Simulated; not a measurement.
HfSiO₄ in space group I4_1/amd (No. 141; Hf on 4a, Si on 4b, O on 16h) under volume change, PBEsol (plane waves, PAW), shape and atoms relaxed at each volume.

```
V (Å³/atom)  E − E(relaxed) (meV/atom)  P (GPa)  gap on the k-mesh (eV)
-----------  -------------------------  -------  ----------------------
9.806                             74.0    26.70                    5.84
10.129                            31.0    16.27                    5.69
10.452                             7.3     7.44                    5.54
10.775                             0.0     0.00                    5.39
11.099                             6.5    -6.21                    5.24
11.422                             ___      ___                     ___
11.745                             ___      ___                     ___
```

Task: Some entries are withheld; supply them.

Result: 
- 11.745, E − E(relaxed) (meV/atom): 51.5
- 11.745, P (GPa): -15.43
- 11.745, gap on the k-mesh (eV): 4.94
- 11.422, E − E(relaxed) (meV/atom): 24.3
- 11.422, P (GPa): -11.32
- 11.422, gap on the k-mesh (eV): 5.09

Task: What does a third-order Birch–Murnaghan fit give for V₀, B₀ and B′?

Result: V₀ = 10.78 Å³/atom, B₀ = 224 GPa, B′ = 5.0.

Task: How does the gap respond to pressure near equilibrium?

Result: dE_g/d ln V ≈ -5.0 eV, so dE_g/dP = −(dE_g/d ln V)/B₀ ≈ 22 meV/GPa (for the gap sampled on this mesh).

The PBEsol relaxation kept the symmetry of its start. The run is not spin-polarised. Spin–orbit coupling is left out wherever it is not named.

Potentials: the earlier of the program's two PAW sets. The files were generated under PBE; for other functionals the program regenerates the frozen cores, and for LDA and PBEsol the local potential too.
